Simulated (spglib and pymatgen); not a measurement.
```cif
data_S4Sn4
_chemical_formula_sum 'Sn4 S4'
_space_group_name_H-M_alt 'Cmcm'
_space_group_IT_number 63
_space_group_name_Hall '-C 2c 2'
_cell_length_a 4.09044
_cell_length_b 11.79624
_cell_length_c 4.09032
_cell_angle_alpha 90.000
_cell_angle_beta 90.000
_cell_angle_gamma 90.000
loop_
_space_group_symop_operation_xyz
  'x, y, z'
  '-x, -y, -z'
  '-x, -y, z+1/2'
  'x, y, -z+1/2'
  'x, -y, -z'
  '-x, y, z'
  '-x, y, -z+1/2'
  'x, -y, z+1/2'
  'x+1/2, y+1/2, z'
  '-x+1/2, -y+1/2, -z'
  '-x+1/2, -y+1/2, z+1/2'
  'x+1/2, y+1/2, -z+1/2'
  'x+1/2, -y+1/2, -z'
  '-x+1/2, y+1/2, z'
  '-x+1/2, y+1/2, -z+1/2'
  'x+1/2, -y+1/2, z+1/2'
loop_
_atom_site_label
_atom_site_type_symbol
_atom_site_symmetry_multiplicity
_atom_site_Wyckoff_symbol
_atom_site_fract_x
_atom_site_fract_y
_atom_site_fract_z
_atom_site_occupancy
Sn1 Sn 4 c 0.00000 0.12822 0.75000 1
S1 S 4 c 0.00000 0.65387 0.25000 1
```

Compute the powder pattern for Ag Kα radiation (λ = 0.560885 Å).

Simulated powder pattern, Ag Kα, λ = 0.560885 Å (kinematic, ideal powder, no thermal factors, no anomalous dispersion; the 30 strongest lines at most, above 1 %, up to 2θ = 30°):

| 2θ (°) | d (Å) | I/Imax (%) | hkl |
|---|---|---|---|
| 5.45 | 5.898 | 3.6 | (020) |
| 8.32 | 3.865 | 33 | (110) |
| 9.57 | 3.361 | 45 | (021) |
| 10.91 | 2.949 | 46 | (040) |
| 11.36 | 2.835 | 13 | (130) |
| 11.46 | 2.809 | 100 | (111) |
| 13.83 | 2.330 | 36 | (131) |
| 15.76 | 2.045 | 38 | (200)+(002) |
| 15.77 | 2.044 | 10 | (150) |
| 17.65 | 1.828 | 37 | (151) |
| 17.85 | 1.808 | 9.9 | (112) |
| 18.21 | 1.772 | 12 | (061) |
| 18.47 | 1.747 | 17 | (221) |
| 19.21 | 1.681 | 38 | (240)+(042) |
| 19.47 | 1.659 | 6.4 | (132) |
| 20.74 | 1.558 | 3.5 | (170) |
| 21.93 | 1.475 | 4.7 | (080) |
| 22.21 | 1.456 | 4.0 | (171) |
| 22.36 | 1.446 | 14 | (202) |
| 22.37 | 1.446 | 7.5 | (152) |
| 24.17 | 1.339 | 10 | (261) |
| 24.38 | 1.328 | 3.7 | (023) |
| 24.95 | 1.298 | 17 | (242) |
| 25.20 | 1.286 | 21 | (311)+(113) |
| 26.39 | 1.229 | 11 | (331)+(133) |
| 27.12 | 1.196 | 9.6 | (280)+(082) |
| 27.17 | 1.194 | 9.1 | (191) |
| 28.63 | 1.134 | 17 | (351)+(153) |
| 28.65 | 1.133 | 4.2 | (0 10 1) |
| 29.16 | 1.114 | 4.1 | (223) |

Structure: Materials Project mp-559676, relaxed with DFT. Analysis: spglib and pymatgen, 0.01 Å.
